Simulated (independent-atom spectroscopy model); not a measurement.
# Electron backscattering and penetration of Cr₂P₃O₁₀

Material: Cr₂P₃O₁₀, density 3.268 g/cm³ (from a DFT-relaxed cell). Monte Carlo simulation with 6000 electron tracks, free-atom Dirac elastic cross sections and the Joy-Luo stopping power; no straggling, secondaries or channelling.

Input settings:

```yaml
task: "sem"
elements: ["Cr", "P", "O"]
counts: [2, 3, 10]
density: 3.268   # g/cm^3
beam_energy: [3, 7, 30]   # keV
tilt: 45   # deg
```

Beam tilt 45° from the normal.

```
beam (keV)  backscatter coefficient  mean exit energy / beam energy  depth holding 99 % of tracks (nm)  median deposition depth (nm)  radius holding 90 % of exits (nm)
         3                     0.27                            0.65                                100                            31                                 72
         7                     0.28                            0.66                                420                           130                                290
        30                     0.27                            0.66                               5000                          1600                               3600
```

Run: 0.96 s of CPU time on 1 thread of Intel(R) Xeon(R) Processor @ 2.60GHz (shared host), peak memory 0.87 GiB.
